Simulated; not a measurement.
GeSb2Te4, first-principles data

GeSb2Te4:
```xyz
7
Lattice="2.1235 1.2260 13.4112 -2.1235 1.2260 13.4112 0.0000 -2.4520 13.4112" Properties=species:S:1:pos:R:3 pbc="T T T"
Ge     0.0000     0.0000     0.0000
Sb     0.0000     0.0000    17.0698
Sb     0.0000     0.0000    23.1637
Te     0.0000     0.0000     5.3804
Te     0.0000     0.0000    34.8531
Te     0.0000     0.0000    11.7441
Te     0.0000     0.0000    28.4894
```

Space group R-3m (No. 166); conventional cell a = b = 4.2470 Å, c = 40.2335 Å, α = β = 90.00°, γ = 120.00°.

Method: plane-wave PAW PBE+D3(BJ). Geometry: relaxed at this level of theory. Other levels are named where they apply.

### Cell and energy

```json
{
 "volume_per_atom": "29.93 Å³",
 "density": "6.55 g/cm³",
 "Formation energy from the elements (no fitted shifts)": "-0.12 eV/atom"
}
```

### Electronic structure

```json
{
 "band_gap": "0.09 eV (smallest direct gap 0.11 eV)",
 "valence_band_maximum": "at T",
 "conduction_band_minimum": "off the standard path, at k = (-0.150, -0.150, -0.086) in fractions of the reciprocal vectors",
 "electron_effective_mass": "0.051, 0.087, 0.12 mₑ (principal values)",
 "hole_effective_mass": "0.009, 0.009, 0.11 mₑ (principal values)",
 "HSE06 gap on the PBE+D3(BJ) cell": "0.27 eV",
 "Gap with spin–orbit coupling": "0.07 eV (the band order may be inverted)"
}
```

### Phonons

```json
{
 "Highest zone-centre frequency (without LO–TO term)": "171 cm⁻¹",
 "zone_centre_stability": "no imaginary mode at Γ"
}
```

### Charges

```json
{
 "bader_charges": "Ge +0.40, Sb +0.53, Te -0.43 to -0.30 e"
}
```

Symmetry was held in the PBE+D3(BJ) relaxation. The references are the lowest solids computed at this level, not always the standard phases. Scalar-relativistic: spin–orbit coupling is off unless named, which matters more the heavier the elements.

Potentials: the later of the program's two PAW sets.
